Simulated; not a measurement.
Y₂CTe₂:
```
CELL_PARAMETERS angstrom
      3.64253     0.00000     0.00000
     -1.82126     3.15452     0.00000
      0.00000     0.00000    41.00000
ATOMIC_POSITIONS crystal
  Te 0.33333 0.66667 0.40822
  Y  0.66667 0.33333 0.46698
  C  0.00000 0.00000 0.50000
  Y  0.33333 0.66667 0.53302
  Te 0.66667 0.33333 0.59178
```
The layer is periodic in x and y and isolated along z.

Relaxed with PBE.

**Question.** Decompose the optical modes at Γ and say which are infrared and Raman allowed.

**Answer.** Point group -3m: 2A1g + 2A2u + 2Eg + 2Eu. Infrared: A2u, Eu. Raman: A1g, Eg.

**Question.** Assign frequencies (DFPT, plane-wave PAW PBE).

**Answer.** Eg 44, Eu 72, A1g 88, Eg 130, A2u 132, A1g 230, Eu 310, A2u 473 cm⁻¹.

Space group P-3m1 (M2XT2 MXene (fcc sites)-type). The layer was typed in or built on a layer type; whether it exists free-standing was not checked. Symmetry was held in the PBE relaxation; whether a distortion lowers the energy is not shown. No spin polarisation was allowed. As this level gives no gap, phonon frequencies hold no LO–TO term and depend on the k-mesh and smearing (Fermi–Dirac, 0.1 eV here). Scalar-relativistic: spin–orbit coupling is off unless named, which matters more the heavier the elements.

Potentials: the later of the program's two PAW sets.
